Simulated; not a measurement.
**Is this SnTe₅ stable against decomposition?**

Level of theory: DFT PBE, scalar-relativistic, plane waves, PAW. Settings: cutoff 420 eV, Γ-centred meshes spaced at most about 0.3 Å⁻¹, and about 0.25 Å⁻¹ or finer for metals (2π included), Gaussian smearing. No spin polarisation.

The zero of energy is the elements' standard structures at the same level; no fitted shifts are applied. The references include grey tin.

These are static total energies at zero pressure. Spin–orbit coupling, which can matter for Te, is left out. The reference form of Te is held partly by dispersion forces, which this level lacks.

The competitors are the elements and 2 reference phases of this chemical system (from databases or known types: SnTe, SnTe3), relaxed at the same level; other known phases may be missing.

The candidate was reached from: MgSn5 type (P-62m).

```cif
data_structure
_symmetry_space_group_name_H-M 'P-62m'
_symmetry_Int_Tables_number 189
_cell_length_a 7.0563
_cell_length_b 7.0563
_cell_length_c 4.3821
_cell_angle_alpha 90.000
_cell_angle_beta 90.000
_cell_angle_gamma 120.000
_cell_volume 188.96
loop_
_atom_site_label
_atom_site_type_symbol
_atom_site_symmetry_multiplicity
_atom_site_Wyckoff_symbol
_atom_site_fract_x
_atom_site_fract_y
_atom_site_fract_z
_atom_site_occupancy
Sn1 Sn 1 b 0.00000 0.00000 0.50000 1
Te1 Te 3 f 0.66616 0.00000 0.00000 1
Te2 Te 2 d 0.66667 0.33333 0.50000 1
```

Q: Is it stable, and against what?

A: Not stable. Its formation energy is 0.112 eV/atom. The lowest competing mixture at this composition is this:

```csv
phase,space group,source,share of atoms,ΔE_f (eV/atom)
Te,-,element,0.6667,0.000
SnTe,Fm-3m (No. 225),Materials Project,0.3333,-0.288
```

The mixture lies at -0.096 eV/atom, and the candidate lies 0.21 eV/atom above it. The candidate matches no cell in the subsets of the Crystallography Open Database and the Materials Project at hand. The margin is far too high for a likely synthesis.
